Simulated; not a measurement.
BeO in space group P6_3mc (No. 186; Be on 2a, Be on 2b, O on 2a, O on 2b) under volume change, DFT-PBE with PAW potentials, shape and atoms relaxed at each volume.

| V (Å³/atom) | E − E(relaxed) (meV/atom) | P (GPa) | gap on the k-mesh (eV) |
|---|---|---|---|
| 6.376 | 42.9 | 23.49 | 8.02 |
| 6.586 | 18.1 | 14.51 | 7.93 |
| 6.797 | 4.3 | 6.74 | 7.74 |
| 7.007 | 0.0 | -0.01 | 7.42 |
| 7.217 | 3.9 | -5.86 | 7.12 |
| 7.427 | 15.0 | -10.94 | 6.84 |
| 7.637 | 32.3 | -15.36 | 6.57 |

What does a third-order Birch–Murnaghan fit give for V₀, B₀ and B′?

V₀ = 7.01 Å³/atom, B₀ = 209 GPa, B′ = 3.7.

A made-up cell: these elements were put on the sites of a structure type. Its sites differ from those of the usual phase in this space group: another stacking or structure type. The cell was relaxed with PBE under the symmetry of its start; phonons on a q-mesh show no instability.

Potentials: the later of the program's two PAW sets.
